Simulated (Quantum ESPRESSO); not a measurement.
```
CELL_PARAMETERS angstrom
      0.00000     4.35303     4.35303
      4.35303     0.00000     4.35303
      4.35303     4.35303     0.00000
ATOMIC_POSITIONS crystal
  Rb 0.25000 0.25000 0.25000
  Rb 0.75000 0.75000 0.75000
  Sn 0.00000 0.00000 0.00000
  F  0.77286 0.22714 0.22714
  F  0.22714 0.77286 0.77286
  F  0.22714 0.77286 0.22714
  F  0.77286 0.22714 0.77286
  F  0.22714 0.22714 0.77286
  F  0.77286 0.77286 0.22714
```
The cell comes from the Materials Project (a computed structure). It is Rb2SnF6 in Fm-3m; whether this form has been observed was not checked. Stability against distortions was not tested. Forces on the atoms reach 0.27 eV/Å at this level.

A lattice sum over point charges, one formal value an element (Rb +1, Sn +4, F -1), with no Sternheimer factor, costs far less than a self-consistent run. Taken along the main axis of each site's self-consistent tensor, it gives:

```tsv
site	V along that axis, point charges (a.u.)
F (atoms 4, 5, 6, 7, 8, 9)	0.115
```

Q: How do the values of PBE PAW (JTH datasets; density from pw.x of a modified build of Quantum ESPRESSO, gradients reconstructed from it by a script) compare?

A: 
| site | Vzz, PAW (a.u.) | PAW over point charges |
|---|---|---|
| F | 1.057 | 9.2 |
  Cores are frozen. Against all-electron runs on small test molecules, this scheme's |Vzz| missed by −6 to +4 % (−29 % in KF) on F.
